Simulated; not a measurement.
Total density of states per atom from r²SCAN (plane waves, PAW), in 0.25 eV bins, energy from the Fermi level:

```json
[
 {"E (eV)": "-7.85", "states/eV/atom": "0.18"},
 {"E (eV)": "-7.60", "states/eV/atom": "0.22"},
 {"E (eV)": "-7.35", "states/eV/atom": "0.26"},
 {"E (eV)": "-7.10", "states/eV/atom": "0.31"},
 {"E (eV)": "-6.85", "states/eV/atom": "0.37"},
 {"E (eV)": "-6.60", "states/eV/atom": "0.48"},
 {"E (eV)": "-6.35", "states/eV/atom": "0.52"},
 {"E (eV)": "-6.10", "states/eV/atom": "0.46"},
 {"E (eV)": "-5.85", "states/eV/atom": "0.39"},
 {"E (eV)": "-5.60", "states/eV/atom": "0.32"},
 {"E (eV)": "-5.35", "states/eV/atom": "0.25"},
 {"E (eV)": "-5.10", "states/eV/atom": "0.08"},
 {"E (eV)": "-4.85", "states/eV/atom": "0.06"},
 {"E (eV)": "-4.60", "states/eV/atom": "0.21"},
 {"E (eV)": "-4.35", "states/eV/atom": "0.31"},
 {"E (eV)": "-4.10", "states/eV/atom": "0.61"},
 {"E (eV)": "-3.85", "states/eV/atom": "0.58"},
 {"E (eV)": "-3.60", "states/eV/atom": "0.38"},
 {"E (eV)": "-3.35", "states/eV/atom": "0.30"},
 {"E (eV)": "-3.10", "states/eV/atom": "0.25"},
 {"E (eV)": "-2.85", "states/eV/atom": "0.21"},
 {"E (eV)": "-2.60", "states/eV/atom": "0.18"},
 {"E (eV)": "-2.35", "states/eV/atom": "0.15"},
 {"E (eV)": "-2.10", "states/eV/atom": "0.13"},
 {"E (eV)": "-1.85", "states/eV/atom": "0.11"},
 {"E (eV)": "-1.60", "states/eV/atom": "0.26"},
 {"E (eV)": "-1.35", "states/eV/atom": "0.72"},
 {"E (eV)": "-1.10", "states/eV/atom": "0.63"},
 {"E (eV)": "-0.85", "states/eV/atom": "0.62"},
 {"E (eV)": "-0.60", "states/eV/atom": "0.72"},
 {"E (eV)": "-0.35", "states/eV/atom": "0.85"},
 {"E (eV)": "-0.10", "states/eV/atom": "0.80"},
 {"E (eV)": "0.15", "states/eV/atom": "0.75"},
 {"E (eV)": "0.40", "states/eV/atom": "0.70"},
 {"E (eV)": "0.65", "states/eV/atom": "0.66"},
 {"E (eV)": "0.90", "states/eV/atom": "0.62"},
 {"E (eV)": "1.15", "states/eV/atom": "0.48"},
 {"E (eV)": "1.40", "states/eV/atom": "0.30"},
 {"E (eV)": "1.65", "states/eV/atom": "0.20"},
 {"E (eV)": "1.90", "states/eV/atom": "0.14"},
 {"E (eV)": "2.15", "states/eV/atom": "0.08"},
 {"E (eV)": "2.40", "states/eV/atom": "0.02"},
 {"E (eV)": "2.65", "states/eV/atom": "0.04"},
 {"E (eV)": "2.90", "states/eV/atom": "0.25"},
 {"E (eV)": "3.15", "states/eV/atom": "0.44"},
 {"E (eV)": "3.40", "states/eV/atom": "0.63"},
 {"E (eV)": "3.65", "states/eV/atom": "1.01"},
 {"E (eV)": "3.90", "states/eV/atom": "0.93"},
 {"E (eV)": "4.15", "states/eV/atom": "0.66"},
 {"E (eV)": "4.40", "states/eV/atom": "0.54"},
 {"E (eV)": "4.65", "states/eV/atom": "0.64"},
 {"E (eV)": "4.90", "states/eV/atom": "0.90"}
]
```

Task: Pick the material that matches.
(A) Zn3In2O6, P2_1/m (Pearson symbol mP44)
(B) In, diamond
(C) In2W, Fddd (In on 16f, W on 8b)
(D) InPd, nearly CsCl type

Result: B, In, diamond. Within 0.5 eV of the Fermi level: In 5p 93 %, In 5s 5 %. Projections are on Löwdin-orthogonalised atomic valence shells; empty p or d shells of many metals are not among them.

Space group Fd-3m (diamond). The start of the workflow was typed in or built on a structure type; neither database checked (COD, Materials Project) lists it. It is not the phase usual at ambient conditions (space group No. 139). Symmetry was held in the r²SCAN relaxation. At this level the phase is mechanically unstable. Scalar-relativistic: spin–orbit coupling is off unless named, which matters more the heavier the elements.

Potentials: the earlier of the program's two PAW sets. The files were generated under PBE; for other functionals the program regenerates the frozen cores, and for LDA and PBEsol the local potential too.
